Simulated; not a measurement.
Ag (fcc (Cu type)), relaxed and computed with several functionals (plane waves, PAW). Much of their spread follows the volume that each gives.

```
functional  V (Å³/atom)  B₀ by P(V) fit (GPa)
----------  -----------  --------------------
r²SCAN            17.29                   102
PBEsol            16.65                   118
LDA               16.02                     ?
r²SCAN+D4         17.03                   108
PBE+D3(BJ)        16.89                   110
PBE               17.84                  90.1
```

**Question.** Fit a straight line to ln B₀ against ln V and predict the withheld value.

**Answer.** Least squares on the 5 shown rows: ln B₀ = -3.83 × ln V + (15.537), with a scatter of 1 %. For LDA this gives 136. The run itself gave 138, a little more than the scatter above the line, which is extrapolated here to a volume smaller than any in the fit.

All cells were relaxed under the symmetry of their starts (and spin orders); stability against distortions was not tested throughout. Rows with no word on spin ran without spin polarisation. Spin–orbit coupling is left out wherever it is not named.

Potentials: the later of the program's two PAW sets.

The program is a plane-wave DFT code.
